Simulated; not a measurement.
A relaxation computed with an electronic-structure code, from input to last step.

```yaml
crystal:
  lattice:
    - [4.7439296022, 0.0, 0.0]
    - [0.0, 4.7439296022, 0.0]
    - [0.0, 0.0, 4.7439296022]
  atoms:
    - { symbol: Ba, position: [0.0, 0.0, 0.0] }
    - { symbol: Cd, position: [0.0, 0.5, 0.5] }
    - { symbol: Cd, position: [0.5, 0.0, 0.5] }
    - { symbol: Cd, position: [0.5, 0.5, 0.0] }
basis:
  ecutwfc: 420
kpoints:
  mp_grid: { grid: [4, 4, 4] }
hamiltonian:
  xc: pbe
scf:
  occupations: { method: gaussian, width: 0.1 }
  lower_state_search: "off"
output:
  forces: true
  stress: true
  eigenvalues: true
relax:
  adjacent_minimum: "off"
  f_tol: 0.04
  max_steps: 70
  cell: { stress_tol: 0.4 }
```

```bash
dft run input.yaml --threads 1 --pin off --max-ram 2560MiB --backend cpu --events-out ev --progress --plain --runs-dir out
```

Theory: DFT PBE, scalar-relativistic, plane waves, PAW.

Of 5 frames 5 are shown, positions in Å and forces in eV/Å; the SCF threshold varies from step to step. Steps run on the plane waves of an earlier cell, with a Pulay correction in the pressure. The basis is chosen afresh for the last frame, the zero of the energies, and at times for earlier ones too; energy and pressure step there, also at an unchanged geometry.

```xyz
4
Lattice="4.7439 0.0000 0.0000 0.0000 4.7439 0.0000 0.0000 0.0000 4.7439" Properties=species:S:1:pos:R:3:forces:R:3 pbc="T T T" step=1 free_energy_over_end_meV_per_atom=111.81 pressure_GPa=7.16
Ba    0.0000    0.0000    0.0000    0.0000    0.0000    0.0000
Cd    0.0000    2.3720    2.3720    0.0000    0.0000    0.0000
Cd    2.3720    0.0000    2.3720    0.0000    0.0000    0.0000
Cd    2.3720    2.3720    0.0000    0.0000    0.0000    0.0000
4
Lattice="4.9752 0.0000 0.0000 0.0000 4.9752 0.0000 0.0000 0.0000 4.9752" Properties=species:S:1:pos:R:3:forces:R:3 pbc="T T T" step=2 free_energy_over_end_meV_per_atom=11.60 pressure_GPa=1.65
Ba    0.0000    0.0000    0.0000    0.0000    0.0000    0.0000
Cd    0.0000    2.4876    2.4876    0.0000    0.0000    0.0000
Cd    2.4876    0.0000    2.4876    0.0000    0.0000    0.0000
Cd    2.4876    2.4876    0.0000    0.0000    0.0000    0.0000
4
Lattice="5.0540 0.0000 0.0000 0.0000 5.0540 0.0000 0.0000 0.0000 5.0540" Properties=species:S:1:pos:R:3:forces:R:3 pbc="T T T" step=3 free_energy_over_end_meV_per_atom=2.06 pressure_GPa=0.47
Ba    0.0000    0.0000    0.0000    0.0000    0.0000    0.0000
Cd    0.0000    2.5270    2.5270    0.0000    0.0000    0.0000
Cd    2.5270    0.0000    2.5270    0.0000    0.0000    0.0000
Cd    2.5270    2.5270    0.0000    0.0000    0.0000    0.0000
4
Lattice="5.0871 0.0000 0.0000 0.0000 5.0871 0.0000 0.0000 0.0000 5.0871" Properties=species:S:1:pos:R:3:forces:R:3 pbc="T T T" step=4 free_energy_over_end_meV_per_atom=1.26 pressure_GPa=0.00
Ba    0.0000    0.0000    0.0000    0.0000    0.0000    0.0000
Cd    0.0000    2.5435    2.5435    0.0000    0.0000    0.0000
Cd    2.5435    0.0000    2.5435    0.0000    0.0000    0.0000
Cd    2.5435    2.5435    0.0000    0.0000    0.0000    0.0000
4
Lattice="5.0871 0.0000 0.0000 0.0000 5.0871 0.0000 0.0000 0.0000 5.0871" Properties=species:S:1:pos:R:3:forces:R:3 pbc="T T T" step=5 free_energy_over_end_meV_per_atom=0.00 pressure_GPa=0.04
Ba    0.0000    0.0000    0.0000    0.0000    0.0000    0.0000
Cd    0.0000    2.5435    2.5435    0.0000    0.0000    0.0000
Cd    2.5435    0.0000    2.5435    0.0000    0.0000    0.0000
Cd    2.5435    2.5435    0.0000    0.0000    0.0000    0.0000
```

The start puts this composition into another compound's structure type, which needn't suit it. At the end the space group is Pm-3m (tolerance 0.05 Å).

The run took 8.4 s on 1 thread of Intel(R) Xeon(R) 6975P-C (Granite Rapids), with other jobs on the host, peak memory 0.42 GiB.

The k mesh is coarse.